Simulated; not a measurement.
The cell whose phonons are given is a generated cell of P2W: the first start was made by placing the elements on the sites of a structure type, and the end was not matched to a known phase here, so it may be hypothetical.

Phonons of a relaxed structure of P2W by density-functional perturbation theory (low response-accuracy setting, no LO–TO term) at Γ and zone-boundary points with q components 0 or ½ of the primitive reciprocal vectors. Method: PBEsol (plane waves to 420 eV, PAW, scalar-relativistic). Γ-centred k-mesh 18×18×10, Fermi–Dirac smearing 0.05 eV. The values are rounded to 5 cm⁻¹; in metals and narrow-gap cells they move by 10 % and more with mesh and smearing.

```
CELL_PARAMETERS angstrom
      3.09174     0.00000     0.00000
     -1.54587     2.67752     0.00000
      0.00000     0.00000     5.18072
ATOMIC_POSITIONS crystal
  W  0.00000 0.00000 0.00000
  P  0.66667 0.33333 0.32468
  P  0.33333 0.66667 0.67532
```

Space group P-3m1 (No. 164), AFLOW prototype AB2_hP3_164_a_d (C6, as in CdI2).

Question: Is this structure dynamically stable at those wavevectors?

Answer: No instability shows at these points (nothing beyond 15i cm⁻¹, the threshold used here). Other wavevectors were not sampled, so this does not prove stability.

Question: Give the phonon wavenumbers.

Answer: 
```tsv
q	wavenumbers (cm⁻¹; i marks imaginary)
Γ	0 (×3), 225 (×2), 240 (×2), 360 (×2)
M (½, 0, 0)	130, 155, 165, 185, 255, 290, 315, 345, 365
A (0, 0, ½)	40 (×2), 130, 165 (×2), 235 (×2), 325, 360
L (½, 0, ½)	125, 130, 150, 215, 270, 295, 325, 330, 360
```

No spin polarisation in the result.
